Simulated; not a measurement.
Input file for the program:

Input:
```yaml
crystal:
  lattice:
    - [4.0930246789, 0.0, 0.0]
    - [-2.0465123394, 3.5446633502, 0.0]
    - [0.0, 0.0, 7.5403767669]
  atoms:
    - { symbol: Pb, position: [0.0, 0.0, 0.9860128402] }
    - { symbol: Pb, position: [0.0, 0.0, 0.4860128402] }
    - { symbol: S, position: [0.3333333333, 0.6666666667, 0.1931871598] }
    - { symbol: S, position: [0.6666666667, 0.3333333333, 0.6931871598] }
kpoints:
  mp_grid: { grid: [8, 8, 4] }
  band_path:
    path:
      - [[0.0, 0.0, 0.0], [0.5, 0.0, 0.0], [0.3333333333, 0.3333333333, 0.0], [0.0, 0.0, 0.0], [0.0, 0.0, 0.5], [0.5, 0.0, 0.5], [0.3333333333, 0.3333333333, 0.5], [0.0, 0.0, 0.5]]  # Γ-M-K-Γ-A-L-H-A
      - [[0.5, 0.0, 0.5], [0.5, 0.0, 0.0]]  # L-M
      - [[0.3333333333, 0.3333333333, 0.5], [0.3333333333, 0.3333333333, 0.0]]  # H-K
      - [VBM, CBM]
    npoints: 12
hamiltonian:
  xc: r2scan
  dispersion: d4
  pseudopotentials: { kind: paw }
scf:
  n_extra_bands: 8
  convergence: { dr2_threshold: 0.0000000001 }
  occupations: { method: fixed }
checkpoint: { write: static.run }
output:
  forces: true
  stress: true
  eigenvalues: true
  cutoff_correction: 700 eV
  dos:
    e_range: [-15.0, 12.0]
    de: 0.05
    nscf_kmesh: { grid: [12, 12, 6] }
    projected: { site_lists: { cell: [Pb, S] } }
```

Output (shortened):

```
Pseudopotential: Pb, paw, valence charge 14
Pseudopotential: S, paw, valence charge 6
Functional definition: r2SCAN
Crystal: 4 atoms, lattice volume = 109.399 Å³
Basis set: ecut = 500 eV, 2781 PW (Γ), exchange–correlation on 120×120×240 points (64 copies of the dense FFT grid, shifted against one another)
Bands: 28, of which v1, the nominal top of the filled ones, is band 20 counted from 1 (19 counted from 0)
Symmetry: 12 space group operations
Space group: P63mc (ITA 186), of the structure as read, at distance tolerance 4.8e-5 Å
k-points: 30 of 256 (time reversal used)
SCF iter   1: F=—  HF=-25656.264408 eV  |F-HF|=—  |Δ(HF+E_count)|=         —  Δρ=5.88e-3  dr2=2.65e-2  dr2_τ=7.64e-3  ethr=1.77e-3  ⟨swp⟩=5.0  Hψ=3314  notcnv=0  defer=165
preconditioner: auto → Resta (q_TF=auto, 2.307 Å⁻¹)
SCF iter   2: F=—  HF=-25656.275902 eV  |F-HF|=—  |Δ(HF+E_count)|=   1.15e-2  Δρ=2.56e-3  dr2=6.16e-3  dr2_τ=2.14e-4  ethr=6.63e-5  ⟨swp⟩=2.0  Hψ=1742  notcnv=0  defer=178
SCF iter   3: F=—  HF=-25656.275820 eV  |F-HF|=—  |Δ(HF+E_count)|=   8.17e-5  Δρ=7.58e-4  dr2=4.41e-4  dr2_τ=3.46e-5  ethr=1.54e-5  ⟨swp⟩=3.0  Hψ=1450  notcnv=0  defer=178
SCF iter   4: F=—  HF=-25656.275955 eV  |F-HF|=—  |Δ(HF+E_count)|=   1.35e-4  Δρ=2.03e-4  dr2=5.72e-5  dr2_τ=5.63e-6  ethr=1.10e-6  ⟨swp⟩=2.9  Hψ=1372  notcnv=0  defer=164
SCF iter   5: F=—  HF=-25656.275964 eV  |F-HF|=—  |Δ(HF+E_count)|=   8.94e-6  Δρ=4.19e-5  dr2=1.35e-6  dr2_τ=4.99e-8  ethr=1.43e-7  ⟨swp⟩=2.0  Hψ=1028  notcnv=0  defer=129
SCF iter   6: F=—  HF=-25656.275968 eV  |F-HF|=—  |Δ(HF+E_count)|=   4.17e-6  Δρ=9.56e-6  dr2=7.48e-8  dr2_τ=5.55e-9  ethr=3.38e-9  ⟨swp⟩=2.6  Hψ=1372  notcnv=0  defer=106
SCF iter   7: F=—  HF=-25656.275968 eV  |F-HF|=—  |Δ(HF+E_count)|=   3.27e-9  Δρ=3.14e-6  dr2=1.02e-8  dr2_τ=3.16e-10  ethr=1.87e-10  ⟨swp⟩=2.8  Hψ=1402  notcnv=0  defer=106
SCF iter   8: F=—  HF=-25656.275968 eV  |F-HF|=—  |Δ(HF+E_count)|=   1.56e-9  Δρ=4.94e-7  dr2=2.63e-10  dr2_τ=1.74e-11  ethr=2.54e-11  ⟨swp⟩=2.5  Hψ=1325  notcnv=0  defer=106
SCF iter   9: F=-25656.275968 eV  HF=-25656.275968 eV  |F-HF|=1.82e-11  |Δ(HF+E_count)|=  2.91e-11  Δρ=1.92e-7  dr2=3.98e-11  dr2_τ=1.40e-12  ethr=1.00e-12  ⟨swp⟩=12.1  Hψ=5097  notcnv=0
SCF 1 converged in 9 iterations: F = -25656.275968 eV  dr2 = 3.98e-11
NSCF: frozen V_eff on 28 k-points
NSCF: frozen V_eff on 28 k-points
NSCF: frozen V_eff on 28 k-points
NSCF: frozen V_eff on 28 k-points
NSCF: frozen V_eff on 3 k-points
NSCF: frozen V_eff on 14 k-points
NSCF: frozen V_eff on 8 k-points
NSCF: frozen V_eff on 14 k-points
NSCF: frozen V_eff on 8 k-points
NSCF: frozen V_eff on 18 k-points
NSCF: frozen V_eff on 5 k-points
NSCF: frozen V_eff on 13 k-points
NSCF: frozen V_eff on 13 k-points
NSCF: frozen V_eff on 5 k-points
NSCF: frozen V_eff on 124 k-points
NSCF: frozen V_eff on 76 k-points
SCF converged after 9 iterations
Free energy (F): -25656.275968 eV
Harris-Foulkes:  -25656.275968 eV  (|F-HF|=1.82e-11)
Internal energy: -25656.275968 eV  (E = F + TS)
E sigma→0 (E₀):  -25656.275968 eV
Estimated correction to a cutoff of 700 eV: -0.002259 eV
Fermi energy:    7.695294 eV
--- Per-component energies (eV) ---
  E_band       = -158.085013
  E_kinetic    = 785.514136
  E_local      = -2568.971412  (includes V_loc(G=0)·N_el)
  E_nonlocal   = 758.172287
  E_hartree    = 1002.469381
  E_xc         = -600.984721
  E_vxc        = -479.835580  (∫ρ·V_xc dr)
  E_paw        = -22081.104371  (= ΣΔE_a)
  E_vpaw       = -687.834613  (= ΣTr[D̂ρ^β])
  E_aug_tail   = 0.000040  (compensation charges beyond the density's cutoff)
  E_vtau       = 29.931085  (kinetic-family band-sum trace: ∫τ·v_τ [+ j·A + Jᵃ·Aᵃ] dr)
  E_ewald      = -2952.576576
  E_disp       = -0.506202  (pairwise vdW)
  E_core_change = 1.711471  (= ΣΔE_core)
  E_smearing   =  0.000000  (= −TS)
  E_closure    =  0.000000  (closes the sum)
  Σ components = -25656.275968   (vs F -25656.275968, Δ=0.00e0)
  [band-id]    e_kinetic+e_local+e_nonlocal+2·e_hartree+e_vxc+e_vpaw+e_augmentation_tail+e_vtau = -158.085296   (vs E_band -158.085013, Δ=-2.83e-4)
--- Forces (eV/Å), atoms counted from 1 ---
  atom   1  Pb     0.00000000     0.00000000    -0.00001084
  atom   2  Pb     0.00000000     0.00000000    -0.00001084
  atom   3  S      0.00000000     0.00000000     0.00001455
  atom   4  S      0.00000000     0.00000000     0.00001455
  max |Σ_I F_I| component: 7.43e-6 eV/Å
--- Stress (GPa, compression-positive) ---
       -0.000228       0.000000       0.000000
        0.000000      -0.000228       0.000000
        0.000000       0.000000      -0.000734
  P = ⅓ Tr σ = -0.0004 GPa (-0.004 kbar)
--- Band table (eV; the first three rows and the last of 30) ---
  k-point 0: bands = ["-9.9064", "-9.8597", "-9.8597", "-9.8454", "-9.8454", "-9.8200", "-9.8200", "-9.7864", "-9.7761", "-9.7761", "-6.3541", "-5.4622", "-1.2832", "1.2102", "5.0922", "5.6486", "5.6486", "6.0028", "6.0028", "7.6953", "8.8499", "11.4176", …
  k-point 1: bands = ["-9.8886", "-9.8571", "-9.8571", "-9.8471", "-9.8471", "-9.8142", "-9.8142", "-9.8037", "-9.7830", "-9.7830", "-6.2518", "-5.6324", "-0.9376", "0.7791", "5.4735", "5.7013", "5.7013", "5.9520", "5.9520", "7.1382", "9.4849", "11.4245", …
  k-point 2: bands = ["-9.8516", "-9.8516", "-9.8516", "-9.8516", "-9.8460", "-9.8460", "-9.7991", "-9.7991", "-9.7991", "-9.7991", "-5.9737", "-5.9737", "-0.1144", "-0.1144", "5.8276", "5.8276", "5.8276", "5.8276", "6.2756", "6.2756", "10.5713", "10.5713", …
  k-point 29: bands = ["-9.9127", "-9.9127", "-9.8318", "-9.8318", "-9.8204", "-9.8204", "-9.8016", "-9.8016", "-9.7987", "-9.7987", "-4.8076", "-4.8076", "-0.7355", "-0.7355", "3.3596", "3.3596", "5.1526", "5.1526", "5.7333", "5.7333", "9.0276", "9.0276", …
```

Cost: around 110 core-seconds (rough) on shared cores.

Space group P6_3mc. The workflow started from a Materials Project entry (that database holds measured and hypothetical structures alike); the Crystallography Open Database copy checked does not list it. It is not the phase usual at ambient conditions (space group No. 225). The r²SCAN+D4 relaxation kept the symmetry of its start; of distortions, only those at the zone centre were tested. Scalar-relativistic: spin–orbit coupling is off unless named, which matters more the heavier the elements.

Potentials: the later of the program's two PAW sets.

The program is a plane-wave DFT code.
